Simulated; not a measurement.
AlCr$_{2}$C:
```cif
data_C2Al2Cr4
_chemical_formula_sum 'Al2 Cr4 C2'
_space_group_name_H-M_alt 'P63/mmc'
_space_group_IT_number 194
_space_group_name_Hall '-P 6c 2c'
_cell_length_a 2.82261
_cell_length_b 2.82261
_cell_length_c 12.63164
_cell_angle_alpha 90.000
_cell_angle_beta 90.000
_cell_angle_gamma 120.000
loop_
_atom_site_label
_atom_site_type_symbol
_atom_site_symmetry_multiplicity
_atom_site_Wyckoff_symbol
_atom_site_fract_x
_atom_site_fract_y
_atom_site_fract_z
_atom_site_occupancy
Al1 Al 2 d 0.66667 0.33333 0.25000 1
Cr1 Cr 4 f 0.33333 0.66667 0.08452 1
C1 C 2 a 0.00000 0.00000 0.00000 1
```

Relaxed with r²SCAN.

Decompose the optical modes at the zone centre into irreducible representations, and say which are infrared and Raman allowed.

Point group 6/mmm: Γ_opt = A1g + 2A2u + 2B1g + 2B2u + E1g + 2E1u + 2E2g + 2E2u. Infrared: A2u, E1u. Raman: A1g, E1g, E2g.

Assign frequencies (DFPT, r²SCAN (plane waves, PAW)).

E2u 102, E2g 166, B2u 169, E1u 195, E1g 266, E2g 273, B1g 273, A2u 354, A1g 366, B1g 390, E1u 672, E2u 674, B2u 688, A2u 688 cm⁻¹.

Subscripts of B labels follow the axes of the standard setting.

Space group P6_3/mmc. The cell was relaxed with r²SCAN under the symmetry of its start. The run is not spin-polarised. As this level gives no gap, phonon frequencies hold no LO–TO term and depend on the k-mesh and smearing (Fermi–Dirac, 0.1 eV here).

Potentials: the later of the program's two PAW sets.
